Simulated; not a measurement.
Sc$_{2}$F$_{2}$N:
```
CELL_PARAMETERS angstrom
      3.13256     0.00000     0.00000
     -1.56628     2.71288     0.00000
      0.00000     0.00000    37.00000
ATOMIC_POSITIONS crystal
  F  0.00000 0.00000 0.43071
  Sc 0.66667 0.33333 0.46549
  N  0.00000 0.00000 0.50000
  Sc 0.33333 0.66667 0.53451
  F  0.00000 0.00000 0.56929
```
The layer is periodic in x and y and isolated along z.

Relaxed with PBE.

Question: All from PBE (plane waves, PAW), unless another level is named. Give the electronic character.

Answer: metallic.

Question: And the work function?

Answer: 5.03 eV.

Space group P-3m1 (M2XT2 MXene (hcp sites)-type). The layer was typed in or built on a layer type; whether it exists free-standing was not checked. The cell was relaxed with PBE under the symmetry of its start; whether a distortion lowers the energy is not shown. The run is spin-polarised and keeps a small ferromagnetic moment of 0.19 μB per cell; whether another magnetic state lies lower is not shown.

Potentials: the later of the program's two PAW sets.
